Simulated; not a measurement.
CoGe2 (P6/mmm), relaxed with PBEsol (plane waves, PAW): a = 4.4720 Å, b = 4.4720 Å, c = 2.5668 Å, α = 90.00°, β = 90.00°, γ = 120.00°.

```
Item                                                Value
--------------------------------  -----------------------
ΔH_f (eV/atom)                                       0.46
spin order, net moment (μB/atom)  ferromagnetic; net 0.53
```

Question: The same phase is relaxed and computed with PBE+D3(BJ) in the same code. What are the cell and these values now?

Answer: a = 4.524 Å, b = 4.524 Å, c = 2.590 Å, α = 90.00°, β = 90.00°, γ = 120.00°.

ΔH_f (eV/atom): 0.41
spin order, net moment (μB/atom): ferromagnetic; net 0.54

Spin orders computed, not proven ground states: CoGe2, P6/mmm (Co on 1a, Ge on 2d) with PBEsol ferromagnetic; CoGe2, P6/mmm (Co on 1a, Ge on 2d) with PBE+D3(BJ) ferromagnetic. Constructed cells (a structure type filled with these elements, in neither database checked): CoGe2, P6/mmm (Co on 1a, Ge on 2d). All cells were relaxed under the symmetry of their starts (and spin orders); stability against distortions was not tested throughout. Spin–orbit coupling is left out wherever it is not named.

Potentials: the earlier of the program's two PAW sets. The files were generated under PBE; for other functionals the program regenerates the frozen cores, and for LDA and PBEsol the local potential too.

The program is a plane-wave DFT code.

Formation energies count from the lowest solids of the elements computed at the same level, not from gases.
